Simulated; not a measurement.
An unnamed-code run. Input:

Unnamed-code input:
```yaml
crystal:
  lattice:
    - [3.1713634752, 0.0, 0.0]
    - [0.0, 3.1713634752, 0.0]
    - [0.0, 0.0, 3.1713634752]
  atoms:
    - { symbol: Ta, position: [0.0, 0.0, 0.0] }
    - { symbol: Tc, position: [0.5, 0.5, 0.5] }
kpoints:
  mp_grid: { grid: [13, 13, 13] }
  band_path:
    path:
      - [[0.0, 0.0, 0.0], [0.0, 0.5, 0.0], [0.5, 0.5, 0.0], [0.0, 0.0, 0.0], [0.5, 0.5, 0.5], [0.0, 0.5, 0.0]]  # Γ-X-M-Γ-R-X
      - [[0.5, 0.5, 0.5], [0.5, 0.5, 0.0]]  # R-M
    npoints: 18
hamiltonian:
  xc: r2scan
  pseudopotentials: { kind: paw }
scf:
  n_extra_bands: 8
  convergence: { dr2_threshold: 0.0000000001 }
  occupations: { method: gaussian, width: 0.1 }
checkpoint: { write: metal.run }
output:
  forces: true
  stress: true
  eigenvalues: true
  cutoff_correction: 700 eV
  dos:
    e_range: [-15.0, 12.0]
    de: 0.05
    nscf_kmesh: { grid: [20, 20, 20] }
    projected: { site_lists: { cell: [Ta, Tc] } }
```

Output (shortened):

```
Pseudopotentials: kind: paw
Pseudopotential: Ta, paw, valence charge 13
Pseudopotential: Tc, paw, valence charge 15
Functional definition: r2SCAN
Crystal: 2 atoms, lattice volume = 31.896 Å³
Basis set: ecut = 500 eV, 799 PW (Γ), exchange–correlation on 96×96×96 points (64 copies of the dense FFT grid, shifted against one another)
Bands: 22, of which v1, the nominal top of the filled ones, is band 14 counted from 1 (13 counted from 0)
Symmetry: 48 space group operations
Space group: Pm-3m (ITA 221), of the structure as read, at distance tolerance 3.2e-5 Å
k-points: 84 of 2197
PAW frozen core: Ta, regenerated for the run's functional
PAW frozen core: Tc, regenerated for the run's functional
Initial density: superposition of atomic densities (chi_scale 0.1, normalization cell, long waves kept (reshape's long-wave potential 0.00 eV rms))
Initial wavefunctions: pseudopotential atomic-orbital guess
Eigensolver: davidson
Functional: x = r2scan, c = r2scan; τ floored in thin density (d = 2e-4 eV/Å³)
SCF iter   1: F=—  HF=-15355.150140 eV  |F-HF|=—  |Δ(HF+E_count)|=         —  Δρ=6.74e-2  dr2=9.61e-1  dr2_τ=1.05e-1  ethr=3.10e-3  ⟨swp⟩=5.3  Hψ=8867  notcnv=0  defer=9
all-band conjugate gradients solve this SCF's bands
preconditioner: auto → none
SCF iter   2: F=—  HF=-15355.065460 eV  |F-HF|=—  |Δ(HF+E_count)|=   8.47e-2  Δρ=3.18e-2  dr2=2.71e-1  dr2_τ=9.94e-2  ethr=3.10e-3  ⟨swp⟩=2.8  Hψ=4013  notcnv=0  defer=211
SCF iter   3: F=—  HF=-15355.241923 eV  |F-HF|=—  |Δ(HF+E_count)|=   1.76e-1  Δρ=4.76e-2  dr2=1.33e0  dr2_τ=2.36e-1  ethr=9.67e-4  ⟨swp⟩=3.1  Hψ=3066  notcnv=0  defer=211  recentre
SCF iter   4: F=—  HF=-15355.072105 eV  |F-HF|=—  |Δ(HF+E_count)|=   1.70e-1  Δρ=1.12e-2  dr2=1.38e-2  dr2_τ=2.24e-3  ethr=9.67e-4  ⟨swp⟩=2.5  Hψ=3288  notcnv=0  defer=210
SCF iter   5: F=—  HF=-15355.078821 eV  |F-HF|=—  |Δ(HF+E_count)|=   6.72e-3  Δρ=1.10e-3  dr2=3.95e-4  dr2_τ=2.24e-5  ethr=4.94e-5  ⟨swp⟩=2.6  Hψ=2670  notcnv=0  defer=210
SCF iter   6: F=—  HF=-15355.078787 eV  |F-HF|=—  |Δ(HF+E_count)|=   3.42e-5  Δρ=1.36e-4  dr2=2.12e-6  dr2_τ=1.72e-6  ethr=1.41e-6  ⟨swp⟩=2.5  Hψ=2487  notcnv=0  defer=210
SCF iter   7: F=—  HF=-15355.078790 eV  |F-HF|=—  |Δ(HF+E_count)|=   2.74e-6  Δρ=1.79e-5  dr2=6.27e-8  dr2_τ=2.71e-8  ethr=7.56e-9  ⟨swp⟩=2.0  Hψ=2671  notcnv=0  defer=210
SCF iter   8: F=—  HF=-15355.078790 eV  |F-HF|=—  |Δ(HF+E_count)|=   3.16e-8  Δρ=1.42e-6  dr2=5.25e-10  dr2_τ=8.42e-11  ethr=2.24e-10  ⟨swp⟩=2.5  Hψ=2801  notcnv=0  defer=210
SCF iter   9: F=-15355.078790 eV  HF=-15355.078790 eV  |F-HF|=5.46e-12  |Δ(HF+E_count)|=  9.09e-12  Δρ=2.03e-7  dr2=1.24e-11  dr2_τ=2.59e-12  ethr=1.00e-12  ⟨swp⟩=10.0  Hψ=8270  notcnv=0
SCF 1 converged in 9 iterations: F = -15355.078790 eV  dr2 = 1.24e-11
NSCF: frozen V_eff on 110 k-points
NSCF: frozen V_eff on 286 k-points
SCF converged after 9 iterations
Free energy (F): -15355.078790 eV
Harris-Foulkes:  -15355.078790 eV  (|F-HF|=5.46e-12)
Internal energy: -15355.075429 eV  (E = F + TS)
E sigma→0 (E₀):  -15355.077109 eV
Entropy (-TS):   -0.003361 eV (-1.680 meV/atom)
Estimated correction to a cutoff of 700 eV: -0.006661 eV
Fermi energy:    21.036375 eV
--- Per-component energies (eV) ---
  E_band       = -181.172056
  E_kinetic    = 990.397662
  E_local      = -1766.526336  (includes V_loc(G=0)·N_el)
  E_nonlocal   = 298.540347
  E_hartree    = 528.257192
  E_xc         = -439.627856
  E_vxc        = -554.897486  (∫ρ·V_xc dr)
  E_paw        = -11717.167288  (= ΣΔE_a)
  E_vpaw       = -238.725676  (= ΣTr[D̂ρ^β])
  E_aug_tail   = 0.000071  (compensation charges beyond the density's cutoff)
  E_vtau       = 33.525007  (kinetic-family band-sum trace: ∫τ·v_τ [+ j·A + Jᵃ·Aᵃ] dr)
  E_ewald      = -3247.949400
  E_core_change = -0.999822  (= ΣΔE_core)
  E_smearing   = -0.003361  (= −TS)
  E_closure    =  0.000000  (closes the sum)
  Σ components = -15355.078790   (vs F -15355.078790, Δ=0.00e0)
  [band-id]    e_kinetic+e_local+e_nonlocal+2·e_hartree+e_vxc+e_vpaw+e_augmentation_tail+e_vtau = -181.172026   (vs E_band -181.172056, Δ=2.99e-5)
--- Forces (eV/Å), atoms counted from 1 ---
  atom   1  Ta     0.00000000     0.00000000     0.00000000
  atom   2  Tc     0.00000000     0.00000000     0.00000000
  max |Σ_I F_I| component: 0.0 eV/Å
--- Stress (GPa, compression-positive) ---
       -0.000060       0.000000       0.000000
        0.000000      -0.000060       0.000000
        0.000000       0.000000      -0.000060
  P = ⅓ Tr σ = -0.0001 GPa (-0.001 kbar)
  The stress holds the Pulay correction. Without it, at fixed plane waves, as pw.x and ABINIT print it: P = -0.0702 GPa
  The stress includes an estimate of the error left by incomplete SCF convergence (largest component -0.0001 GPa).
--- Band table (eV; the first three rows and the last of 84) ---
  k-point 0: bands = ["-48.8930", "-47.6832", "-18.9949", "-18.9949", "-18.9949", "-14.5328", "-14.5328", "-14.5328", "12.3622", "15.5288", "15.5288", "19.6511", "19.6511", "19.6511", "23.3527", "23.3527", "26.2524", "26.2524", "26.2524", "30.1359", "30.1359", "30.1359"]
  k-point 1: bands = ["-48.8910", "-47.6838", "-19.0031", "-18.9920", "-18.9920", "-14.5556", "-14.5347", "-14.5347", "12.5042", "15.6029", "15.6415", "19.6352", "19.6352", "19.7044", "23.1584", "23.4173", "25.7268", "25.7268", "26.1387", "29.7245", "30.8105", "30.8105"]
  k-point 2: bands = ["-48.8854", "-47.6855", "-19.0259", "-18.9838", "-18.9838", "-14.6183", "-14.5399", "-14.5399", "12.9174", "15.8237", "15.9556", "19.5986", "19.5986", "19.8603", "22.6212", "23.5948", "24.6983", "24.6983", "25.8191", "28.7338", "32.2819", "32.2819"]
  k-point 83: bands = ["-48.8281", "-47.6679", "-19.1074", "-19.1042", "-19.1042", "-14.8530", "-14.8530", "-14.8476", "17.6825", "17.8720", "17.8720", "18.6524", "18.6524", "18.6987", "22.6420", "22.6420", "26.0838", "26.0838", "29.8522", "30.1743", "31.8990", "32.0914"]
  band table: 22 of 22 bands, residual norms ≤ 1.0e-3 eV
```

Cost: very roughly 22 core-seconds on shared cores.

The first step of the workflow began from a Materials Project structure, measured or hypothetical; the Crystallography Open Database files this formula in space group No. 221, but the cells were not matched. Whether it is the stable phase at ambient conditions was not checked. The cell was relaxed with r²SCAN under the symmetry of its start; its stability against distortions is not shown here. The run is not spin-polarised. Scalar-relativistic: spin–orbit coupling is off unless named, which matters more the heavier the elements.

Potentials: the later of the program's two PAW sets.

The unnamed code is a plane-wave DFT program.
